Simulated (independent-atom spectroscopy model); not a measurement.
**X-ray reflectivity of HfO₂ / Si**

Simulated: specular X-ray reflectivity by Parratt recursion with Névot-Croce roughness and Henke factors; no beam divergence or background; θ is the grazing angle of incidence, not 2θ. Photon energy 6930.3 eV; layers from the top.

```tsv
layer	density (g/cm³)	thickness (nm)	roughness of its top (nm)
HfO₂	8.28	3.71	0.98
Si	2.33	substrate	0.64
```

(θ (°), log₁₀ R): (0.100, -0.02), (0.150, -0.03), (0.200, -0.05), (0.250, -0.09), (0.300, -0.41), (0.350, -0.60), (0.400, -0.76), (0.450, -0.91), (0.500, -1.06), (0.550, -1.20), (0.600, -1.35), (0.650, -1.50), (0.700, -1.65), (0.750, -1.80), (0.800, -1.96), (0.850, -2.12), (0.900, -2.29), (0.950, -2.48), (1.000, -2.67), (1.050, -2.87), (1.100, -3.09), (1.150, -3.33), (1.200, -3.59), (1.250, -3.89), (1.300, -4.23), (1.350, -4.61), (1.400, -5.00), (1.450, -5.18), (1.500, -5.08), (1.550, -4.94), (1.600, -4.84), (1.650, -4.78), (1.700, -4.76), (1.750, -4.76), (1.800, -4.79), (1.850, -4.84), (1.900, -4.90), (1.950, -4.98), (2.000, -5.07), (2.050, -5.17)

The reflectivity stays below one half from 0.3° on. Away from its ends the grid shows 1 minimum deeper than 0.02 in log₁₀ R, and log₁₀ R is -5.2 at 2.05°.
